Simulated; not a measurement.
An input:

Input:
```yaml
crystal:
  lattice:
    - [2.6822426423, 0.0, 0.0]
    - [0.0, 3.2297723703, 0.0]
    - [-1.3091473512, 0.0, 3.9838467288]
  atoms:
    - { symbol: Ga, position: [0.3655191572, 0.75, 0.2339049139] }
    - { symbol: Ga, position: [0.6344808428, 0.25, 0.7660950861] }
kpoints:
  mp_grid: { grid: [16, 13, 10] }
basis: { xc_grid: 2 }
hamiltonian:
  xc: lda
  pseudopotentials: { paw: { folder: ./paw }, kind: paw }
scf:
  occupations: { method: gaussian, width: 0.1 }
relax:
  f_tol: 0.002
  max_steps: 60
  cell: { stress_tol: 0.015 }
output: { eigenvalues: true }
```

### Question
How many symmetry operations and irreducible k-points will the run report?

### Answer
4 operations, 574 of 2080 k-points.

### Question
With a cutoff of 420 eV, how many plane waves at Γ?

### Answer
659.

It took very roughly 110 core-seconds on shared server cores.

Space group P2_1/m. The workflow started from a Materials Project entry (that database holds measured and hypothetical structures alike); the Crystallography Open Database files this formula in space group No. 63, but the cells were not matched. It is not the phase usual at ambient conditions (space group No. 64). The cell lies within 0.08 Å of space group Cmcm, so the lower symmetry may be a remainder of the relaxation. Symmetry was held in the LDA relaxation; its stability against distortions is not shown here.

Potentials: the earlier of the program's two PAW sets. The files were generated under PBE; for other functionals the program regenerates the frozen cores, and for LDA and PBEsol the local potential too.

The program is a plane-wave DFT code.
